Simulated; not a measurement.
A film clamped on a beam works by its effective transverse coefficient e₃₁,f, which adds the part that comes from the free strain along the normal.

ZnO serves as the reference. c-oriented films; the sign of axis 3 is chosen so that e₃₃ is positive. Field 10 V/μm.

Computed with a plane-wave PAW program. e₃₁, e₃₃, C₁₃, C₃₃: r²SCAN, relaxed-ion tensors by finite strain, axis 3 along c; ε₃₃: r²SCAN, linear response at fixed cell.

Started from generated or typed cells, with no claim that the phase is known: 4H-BN. Runs started from generated or typed cells of the structure named: CdSe; ZnO; AlN; GaN; CdS. Over 15 meV/atom above the lowest phase of their formula at hand: 4H-BN (68 meV/atom, against a layered BN phase by r²SCAN without a dispersion term, so the true difference between the dense and the layered phase may be quite different). Spin–orbit coupling is left out unless named.

The figures follow from the printed values by these rules: e₃₁,f = e₃₁ − e₃₃ C₁₃/C₃₃; d₃₃,f = e₃₃/C₃₃; stress = |e₃₁,f| × field; figure = e₃₁,f²/(ε₀ε₃₃) = e₃₁,f²/(0.008854 ε₃₃) in GPa.

```tsv
crystal	e₃₁ (C/m²)	e₃₃ (C/m²)	C₁₃ (GPa)	C₃₃ (GPa)	ε₃₃ (static)	e₃₁,f (C/m²)	d₃₃,f (pm/V)	film stress (MPa)	harvesting figure (GPa)
CdSe (wurtzite)	−0.15	0.26	37	82	10.3	−0.267	3.2	2.7	0.78
ZnO (wurtzite), reference	−0.64	1.27	113	221	9.66	−1.289	5.7	13	19
4H-BN	−0.50	1.16	70	1040	7.10	___	___	___	___
AlN (wurtzite)	−0.58	1.49	105	385	9.12	−0.986	3.9	9.9	12
GaN (wurtzite)	−0.41	0.74	95	401	10.6	−0.585	1.8	5.9	3.6
CdS (wurtzite)	−0.23	0.44	45	93	9.31	___	___	___	___
```

What belongs in the gaps?


- CdS: e₃₁,f = −0.23 − 0.44 × 45/93 = −0.443 C/m²; d₃₃,f = 1000 × 0.44/93 = 4.7 pm/V; film stress: |−0.443| × 10 = 4.4 MPa; harvesting figure: (−0.443)²/(0.008854 × 9.31) = 2.4 GPa.
- 4H-BN: e₃₁,f = −0.50 − 1.16 × 70/1040 = −0.578 C/m²; d₃₃,f = 1000 × 1.16/1040 = 1.1 pm/V; film stress: |−0.578| × 10 = 5.8 MPa; harvesting figure: (−0.578)²/(0.008854 × 7.10) = 5.3 GPa.

By harvesting figure (highest first): ZnO (19 ± 4.5), AlN (12 ± 2.8), 4H-BN (5.3 ± 1.4), GaN (3.6 ± 0.86), CdS (2.4 ± 0.56), CdSe (0.78 ± 0.18). The ± follows from allowances picked for this note (e₃₁ 12 %, e₃₃ 12 %, C₁₃ 5 %, C₃₃ 5 %, ε₃₃ 8 %, 12 % for the model), carried to first order and added in quadrature; ≈ joins neighbours closer than their two ± added in quadrature. At the edge of that rule, so that a last digit could turn the call: GaN and 4H-BN. 0 of the 5 others clearly beat the reference on this figure.

Single-domain 0 K values; domain walls add much in ferroelectric films. Where several phases of a formula are at hand, those over 0.1 eV/atom above the lowest were not drawn (by r²SCAN where it compared them, else by the largest value; a layered or molecular lowest phase counts only with a dispersion term); other phases could lie lower still. Rows were sampled with a lean to familiar crystals, related or not, whatever their agreement with measurement; tables with many equal figures were not kept. Limits of the draw: polar uniaxial crystals, |e₃₃| over 0.1 C/m², ε₃₃ under 300; no unfamiliar magnets, and cubic perovskites only if shown or known to be stable. As a rule kept out of such tables: 4f compounds, open-shell compounds run without a Hubbard term, cells found unstable in the tests at hand, cells close to a higher symmetry, and runs set to a pressure or over 12 % in volume from the crystal's fullest run.
